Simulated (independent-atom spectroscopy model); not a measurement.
## X-ray reflectivity of Nb₂O₅ / GaP / Si

Calculated: specular X-ray reflectivity by Parratt recursion with Névot-Croce roughness and Henke factors; no beam divergence or background; θ is the grazing angle of incidence, not 2θ. Photon energy 8047.8 eV; layers from the top.

```tsv
layer	density (g/cm³)	thickness (nm)	roughness of its top (nm)
Nb₂O₅	4.11	8.67	0.43
GaP	3.9	31.2	0.3
Si	2.33	substrate	0.94
```

```csv
θ (°),log₁₀ R
0.07,-0.01
0.09,-0.01
0.11,-0.02
0.13,-0.02
0.15,-0.02
0.17,-0.03
0.19,-0.03
0.21,-0.04
0.23,-0.05
0.25,-0.07
0.27,-0.16
0.29,-0.75
0.31,-0.66
0.33,-0.88
0.35,-1.36
0.37,-1.23
0.39,-1.23
0.41,-1.53
0.43,-1.90
0.45,-1.81
0.47,-1.74
0.49,-1.91
0.51,-2.29
0.53,-2.44
0.55,-2.25
0.57,-2.23
0.59,-2.45
0.61,-2.79
0.63,-2.76
0.65,-2.57
0.67,-2.56
0.69,-2.73
0.71,-2.98
0.73,-2.96
0.75,-2.80
0.77,-2.78
0.79,-2.91
0.81,-3.13
0.83,-3.19
0.85,-3.09
0.87,-3.04
0.89,-3.14
0.91,-3.35
0.93,-3.50
0.95,-3.44
0.97,-3.37
0.99,-3.43
1.01,-3.61
1.03,-3.79
1.05,-3.77
```

The reflectivity stays below one half from 0.29° on. Away from its ends the grid shows 8 minima deeper than 0.02 in log₁₀ R, and log₁₀ R is -3.8 at 1.05°.
